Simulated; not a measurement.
Consider the following.

Mg₂NF:
```cif
data_F4Mg8N4
_chemical_formula_sum 'Mg8 N4 F4'
_space_group_name_H-M_alt 'I41/amd :1'
_space_group_IT_number 141
_space_group_name_Hall 'I 4bw 2bw -1bw'
_cell_length_a 4.18703
_cell_length_b 4.18703
_cell_length_c 10.02721
_cell_angle_alpha 90.000
_cell_angle_beta 90.000
_cell_angle_gamma 90.000
loop_
_atom_site_label
_atom_site_type_symbol
_atom_site_symmetry_multiplicity
_atom_site_Wyckoff_symbol
_atom_site_fract_x
_atom_site_fract_y
_atom_site_fract_z
_atom_site_occupancy
Mg1 Mg 8 e 0.00000 0.00000 0.21326 1
N1 N 4 a 0.00000 0.00000 0.00000 1
F1 F 4 b 0.00000 0.00000 0.50000 1
```
(The calculation used a cell of 8 atoms; values per cell refer to that cell.)

This is the PBEsol-relaxed structure.

Task: All from DFT-PBEsol with PAW potentials, unless another level is named. Estimate the HSE06 gap on the PBEsol cell.

Result: 3.53 eV.

Task: Predict the band gap.

Result: 2.18 eV (indirect).

Task: And the valence-band maximum?

Result: on the Γ–X line, 38 % of the way from Γ.

Space group I4_1/amd. The first step of the workflow began from a Materials Project structure, measured or hypothetical; the Crystallography Open Database files this formula in space group No. 141, but the cells were not matched. Its standing as an ambient phase is unchecked. The PBEsol relaxation kept the symmetry of its start; its stability against distortions is not shown here.

Potentials: the later of the program's two PAW sets.
